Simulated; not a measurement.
Hill shear modulus from LDA minus that from PBEsol (% of the latter), each on its own relaxed cell (plane waves, PAW; no spin–orbit coupling, no Hubbard U), by class (classes overlap):

```csv
class,phases,mean,median,mean absolute,10th percentile,90th percentile,share above zero (%)
oxides of main-group metals,13,5,6,7,-2,9,85
transition-metal oxides,14,5,5,5,2,6,100
halides,30,14,16,14,7,19,97
"sulfides, selenides and tellurides",22,6,6,6,3,8,95
nitrides,18,5,5,5,4,7,94
crystals with elements from indium on,42,8,6,8,3,17,95
all crystals,117,8,6,8,3,17,96
```

Some cases that may be named, with their rank among the 117 from the lowest: SiO2, P4_12_12 (Si on 4a, O on 8b) -4 % (rank 2); NbAgO3, cubic perovskite 2 % (rank 7); InGaN2, P3m1 (In on 1a, Ga on 1c, N on 1c, N on 1a) 6 % (rank 53); HfO2, fluorite 6 % (rank 58); Cs2AgBiBr6, Fm-3m (Bi on 4a, Ag on 4b, Cs on 8c, Br on 24e) 19 % (rank 114); I, molecular I2 type 39 % (rank 117).

The phases are those computed here (of each formula those with measured values and the lowest at some level), not a balanced benchmark, and neither functional is the truth. Pairs that end in unlike spin orders or unlike minima (c/a over 6 % apart, 30 % for weakly bound crystals), magnets with 4f shells, solids of gases and phases set aside for tests are left out, and so are metals.

1 hold 4f electrons in the valence, where a lower state may exist. 1 are weakly bound layers, chains or molecules.

Not the usual ambient phase: HfO2, fluorite; SiO2, P4_12_12 (cristobalite, metastable against quartz). Standing as an ambient phase not checked: NbAgO3, cubic perovskite; InGaN2, P3m1 (In on 1a, Ga on 1c, N on 1c, N on 1a). Weakly bound layers, chains or molecules computed without a dispersion correction, so cells and soft constants are ill determined: I, molecular I2 type with LDA; I, molecular I2 type with PBEsol. Perhaps ordered models of mixed-site phases: InGaN2, P3m1 (In on 1a, Ga on 1c, N on 1c, N on 1a). Unstable at this level: NbAgO3, cubic perovskite with LDA; NbAgO3, cubic perovskite with PBEsol; HfO2, fluorite with LDA. All cells were relaxed under the symmetry of their starts (and spin orders); stability against distortions was not tested throughout. Named crystals with no word on spin ran without spin polarisation. Spin–orbit coupling is left out wherever it is not named.

Potentials: the later of the program's two PAW sets.

The program is a plane-wave DFT code.
